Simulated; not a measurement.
Q: Volume from PBE minus that from PBEsol (% of the latter), each on its own relaxed cell (plane waves, PAW; no spin–orbit coupling, no Hubbard U), over 26 phases of the class «carbides, borides and silicides»: what sign and size do you expect?

A: Mean 2.7 %, median 2.8 %, mean absolute 2.7 %; eight in ten lie between 1.6 and 3.3 %, and 100 % are above zero.

Some cases that may be named, with their rank among the 26 from the lowest: BC5, P3m1 (Pearson symbol hP6) 1.5 % (rank 1); LaB6, Pm-3m (La on 1a, B on 6f) 1.8 % (rank 5); CoSi2, fluorite or antifluorite type 2.7 % (rank 13); TiC, rock salt 2.8 % (rank 14); Co2Si, Pnma (Co on 4c, Co on 4c, Si on 4c) 3.7 % (rank 25); SiNi2, Pnma (Si on 4c, Ni on 4c, Ni on 4c) 4.0 % (rank 26).

The phases are those computed here (of each formula those with measured values and the lowest at some level), not a balanced benchmark, and neither functional is the truth. Pairs that end in unlike spin orders or unlike minima (c/a over 6 % apart, 30 % for weakly bound crystals), magnets with 4f shells, solids of gases and phases set aside for tests are left out.

1 of the phases carry moments, in the orders computed and without U.

Spin orders computed, not proven ground states: Co2Si, Pnma (Co on 4c, Co on 4c, Si on 4c) with PBE ferromagnetic; Co2Si, Pnma (Co on 4c, Co on 4c, Si on 4c) with PBEsol ferromagnetic. Built on a structure type that need not be the filed one of that space group: BC5, P3m1 (Pearson symbol hP6). Standing as an ambient phase not checked: BC5, P3m1 (Pearson symbol hP6). All cells were relaxed under the symmetry of their starts (and spin orders); stability against distortions was not tested throughout. Named crystals with no word on spin ran without spin polarisation. Scalar-relativistic: spin–orbit coupling is off unless named, which matters more the heavier the elements.

Potentials: the earlier of the program's two PAW sets. The files were generated under PBE; for other functionals the program regenerates the frozen cores, and for LDA and PBEsol the local potential too.

The program is a plane-wave DFT code.
